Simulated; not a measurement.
## ZnS with Cd replacing Zn: gradients before and after relaxing the atoms

Start: a supercell of ZnS (space group P6_3mc) built from a COD entry, with all atoms left at the host's positions.

```cif
data_Zn11CdS12
_symmetry_space_group_name_H-M 'P31m'
_symmetry_Int_Tables_number 157
_cell_length_a 6.6211
_cell_length_b 6.6211
_cell_length_c 12.5200
_cell_angle_alpha 90.000
_cell_angle_beta 90.000
_cell_angle_gamma 120.000
loop_
_atom_site_label
_atom_site_type_symbol
_atom_site_symmetry_multiplicity
_atom_site_Wyckoff_symbol
_atom_site_fract_x
_atom_site_fract_y
_atom_site_fract_z
Cd Cd 1 a 0.0000 0.0000 0.0000
Zn2 Zn 2 b 0.3333 0.6667 0.0000
Zn4 Zn 1 a 0.0000 0.0000 0.5000
Zn5 Zn 2 b 0.3333 0.6667 0.5000
Zn7 Zn 3 c 0.3333 0.3333 0.2500
Zn10 Zn 3 c 0.3333 0.0000 0.7500
S13 S 1 a 0.0000 0.0000 0.1875
S14 S 2 b 0.3333 0.6667 0.1875
S16 S 1 a 0.0000 0.0000 0.6875
S17 S 2 b 0.3333 0.6667 0.6875
S19 S 3 c 0.3333 0.3333 0.4375
S22 S 3 c 0.3333 0.0000 0.9375
```

One atom of each set is listed.

Computed with an electronic-structure code: DFT, PBE, plane waves and PAW, scalar-relativistic, 420 eV cutoff, Γ-centred 3×3×2 k-points, Fermi–Dirac smearing 0.01 eV.

The largest force at the start is 1.9 eV/Å. Relaxing the ions at fixed cell moves them by 0.153 Å at most (atom 24, S) and 0.067 Å rms.

```json
{"site": "Cd", "moved (Å)": "0.006", "first shell before": "4 S at 2.34–2.35 Å", "first shell after": "4 S at 2.49–2.50 Å", "V_zz before (10²¹ V/m²)": "0.47", "η before": "0.00"}
{"site": "Zn2", "moved (Å)": "0.017", "first shell before": "4 S at 2.34–2.35 Å", "first shell after": "4 S at 2.31–2.34 Å", "V_zz before (10²¹ V/m²)": "0.27", "η before": "0.00"}
{"site": "Zn5", "moved (Å)": "0.006", "first shell before": "4 S at 2.34–2.35 Å", "first shell after": "4 S at 2.32–2.33 Å", "V_zz before (10²¹ V/m²)": "0.18", "η before": "0.00"}
{"site": "Zn7", "moved (Å)": "0.042", "first shell before": "4 S at 2.34–2.35 Å", "first shell after": "4 S at 2.33–2.34 Å", "V_zz before (10²¹ V/m²)": "0.068", "η before": "0.46"}
{"site": "Zn10", "moved (Å)": "0.043", "first shell before": "4 S at 2.34–2.35 Å", "first shell after": "4 S at 2.33–2.35 Å", "V_zz before (10²¹ V/m²)": "0.037", "η before": "0.44"}
{"site": "S13", "moved (Å)": "0.146", "first shell before": "3 Zn at 2.34 Å, 1 Cd at 2.35 Å", "first shell after": "3 Zn at 2.33 Å, 1 Cd at 2.50 Å", "V_zz before (10²¹ V/m²)": "-1.15", "η before": "0.00"}
{"site": "S14", "moved (Å)": "0.005", "first shell before": "4 Zn at 2.34–2.35 Å", "first shell after": "4 Zn at 2.34 Å", "V_zz before (10²¹ V/m²)": "0.087", "η before": "0.00"}
{"site": "S17", "moved (Å)": "0.034", "first shell before": "4 Zn at 2.34–2.35 Å", "first shell after": "4 Zn at 2.32–2.33 Å", "V_zz before (10²¹ V/m²)": "0.12", "η before": "0.00"}
{"site": "S19", "moved (Å)": "0.021", "first shell before": "4 Zn at 2.34–2.35 Å", "first shell after": "4 Zn at 2.33–2.34 Å", "V_zz before (10²¹ V/m²)": "0.22", "η before": "0.05"}
{"site": "S22", "moved (Å)": "0.153", "first shell before": "3 Zn at 2.34–2.35 Å, 1 Cd at 2.34 Å", "first shell after": "3 Zn at 2.31–2.33 Å, 1 Cd at 2.49 Å", "V_zz before (10²¹ V/m²)": "-1.24", "η before": "0.40"}
```

(1) What are V_zz and η after the relaxation?

Results:

(1) 

| site | V_zz after | η after | change of V_zz |
| --- | --- | --- | --- |
| Cd | 0.46 | 0.00 | -0.01 |
| Zn2 | 0.36 | 0.00 | +0.09 |
| Zn5 | -0.092 | 0.00 | -0.27 |
| Zn7 | -0.52 | 0.40 | – |
| Zn10 | 0.36 | 0.15 | +0.33 |
| S13 | -0.95 | 0.00 | +0.20 |
| S14 | 0.37 | 0.00 | +0.29 |
| S17 | -0.30 | 0.00 | -0.42 |
| S19 | -0.56 | 0.75 | – |
| S22 | 1.41 | 0.30 | – |

The largest change of V_zz along a kept axis is on S17, from 0.12 to -0.30. The whole tensor moves most on S22, by 0.87 along its most changed direction. In per cent, |V_zz| changes by -17 on S (all sites that start above 0.5, bar those whose gradient vanishes or changes sign or whose main axis turns by over 40°). V_zz changes sign on Zn5 (same axis), S17 (same axis), S16 (same axis) (not all in the table). On S22, S19, Zn7 the largest principal value lies along another axis in the second run, so the two V_zz can't be compared directly. The table leaves out 2 of the 12 sites, with |V_zz| up to 0.26; their tensors move by 0.26 at most along any direction. The statements above cover all sites. The host's own positions weren't relaxed first, so part of the change far from the defect can be the host's relaxation.

The defect repeats with the cell of 24 atoms, so it feels its images: sites between two images don't show the values beside a lone defect, and zeros or small values of η there can come from the images' arrangement. S and Zn carry a gradient in the pure host already, so the values there aren't the defect's effect alone. Without spin–orbit coupling (the program notes it for Cd) the gradients can shift by some per cent, and by up to a factor of two, as the program warns.
Before: The neighbours have not yet relaxed around the defect (largest force 1.9 eV/Å), so a real crystal will differ.
After: The relaxation keeps the site symmetry 3m of the start, so the impurity can move only along its axis; a start off the site could end lower.

Time and hardware: of two timed runs behind this (inputs of 24 atoms), the shorter took 31 s of wall time and the longer 80 s, on one thread of Intel Xeon 6975P-C (Granite Rapids). Launch command: `dft run input.yaml --threads 1 --pin off --max-ram 3072MiB --backend cpu --events-out ev --progress --plain --runs-dir out`. The machines were shared, and the program was a development build.
